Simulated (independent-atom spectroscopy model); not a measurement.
# X-ray reflectivity of TiO₂ / W / LiNbO₃ / SiC

Calculated: specular X-ray reflectivity by Parratt recursion with Névot-Croce roughness and Henke factors; no beam divergence or background; θ is the grazing angle of incidence, not 2θ. Photon energy 8047.8 eV; layers from the top.

```
 layer  density (g/cm³)  thickness (nm)  roughness of its top (nm)
  TiO₂             4.23            7.05                       0.69
     W            18.01            13.2                        0.6
LiNbO₃             4.59            11.1                       0.83
   SiC             3.21       substrate                       0.63
```

(θ (°), log₁₀ R): (0.080, -0.01), (0.110, -0.02), (0.140, -0.02), (0.170, -0.03), (0.200, -0.03), (0.230, -0.04), (0.260, -0.05), (0.290, -0.06), (0.320, -0.08), (0.350, -0.10), (0.380, -0.13), (0.410, -0.16), (0.440, -0.21), (0.470, -0.27), (0.500, -0.33), (0.530, -0.42), (0.560, -0.59), (0.590, -0.93), (0.620, -1.47), (0.650, -1.53), (0.680, -1.31), (0.710, -1.26), (0.740, -1.34), (0.770, -1.57), (0.800, -1.99), (0.830, -2.72), (0.860, -2.91), (0.890, -2.49), (0.920, -2.35), (0.950, -2.37), (0.980, -2.46), (1.010, -2.57), (1.040, -2.69), (1.070, -2.84), (1.100, -3.07), (1.130, -3.44), (1.160, -3.64), (1.190, -3.28), (1.220, -2.98), (1.250, -2.85), (1.280, -2.86), (1.310, -2.99), (1.340, -3.22), (1.370, -3.51), (1.400, -3.82), (1.430, -4.04), (1.460, -4.10), (1.490, -4.05), (1.520, -3.97), (1.550, -3.94)

The reflectivity stays below one half from 0.5° on. Away from its ends the grid shows 4 minima deeper than 0.02 in log₁₀ R, and log₁₀ R is -3.9 at 1.55°.
